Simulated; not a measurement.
All cells below were computed with LDA (plane-wave PAW, no spin polarisation, atoms fixed as given).

**Question.** Rank them by band gap on the k mesh, smallest first (a metal counts as zero).
A.
ZnCdO2 (420 eV, 12×12×3 mesh on the cell that ran, as a rule the primitive one, fermi-dirac 0.1 eV)
Space group P6_3/mmc (No. 194). a = 3.225 Å, b = 3.225 Å, c = 12.354 Å, α = 90.00°, β = 90.00°, γ = 120.00°
| atom | site | symmetry | x | y | z |
| --- | --- | --- | --- | --- | --- |
| Cd | 2d | -6m2 | 0.3333 | 0.6667 | 0.7500 |
| Zn | 2a | -3m. | 0.0000 | 0.0000 | 0.5000 |
| O | 4f | 3m. | 0.3333 | 0.6667 | 0.5818 |
B.
BeBr2 (420 eV, 5×5×5 mesh on the cell that ran, as a rule the primitive one, fermi-dirac 0.1 eV)
Space group Ibam (No. 72). a = 5.567 Å, b = 10.401 Å, c = 5.541 Å, α = 90.00°, β = 90.00°, γ = 90.00°
| atom | site | symmetry | x | y | z |
| --- | --- | --- | --- | --- | --- |
| Br | 8j | ..m | 0.2142 | 0.1150 | 0.5000 |
| Be | 4a | 222 | 0.0000 | 0.0000 | 0.7500 |
C.
KMgBr3 (420 eV, 4×4×4 mesh on the cell that ran, as a rule the primitive one, fermi-dirac 0.1 eV)
```cif
data_structure
_symmetry_space_group_name_H-M 'P 1'
_symmetry_Int_Tables_number 1
_cell_length_a 4.8080
_cell_length_b 4.7439
_cell_length_c 4.7446
_cell_angle_alpha 89.564
_cell_angle_beta 90.039
_cell_angle_gamma 89.458
_cell_volume 108.21
loop_
_atom_site_label
_atom_site_type_symbol
_atom_site_fract_x
_atom_site_fract_y
_atom_site_fract_z
_atom_site_occupancy
K1 K 0.50848 0.52345 0.49424 1
Mg1 Mg 0.00857 0.00461 0.98106 1
Br1 Br 0.49286 0.98809 0.99269 1
Br2 Br 0.98199 0.50360 0.99302 1
Br3 Br 0.99577 0.99699 0.48340 1
```

**Answer.** A (metal), C (3.91 eV), B (4.96 eV).

Origins: BeBr2, a database entry at a rescaled volume; ZnCdO2, a known structure type with other elements, at an estimated volume; KMgBr3, a known structure type with other elements, at an estimated volume. Caveats for one or more cells: an odd or shifted mesh can miss the band edges, so this level's true gap may be smaller.

Cost: 3 timed runs behind this (inputs of 5 to 8 atoms) took 4.6 to 55 s of wall time each, on one thread (processor not recorded). The program was a development build.
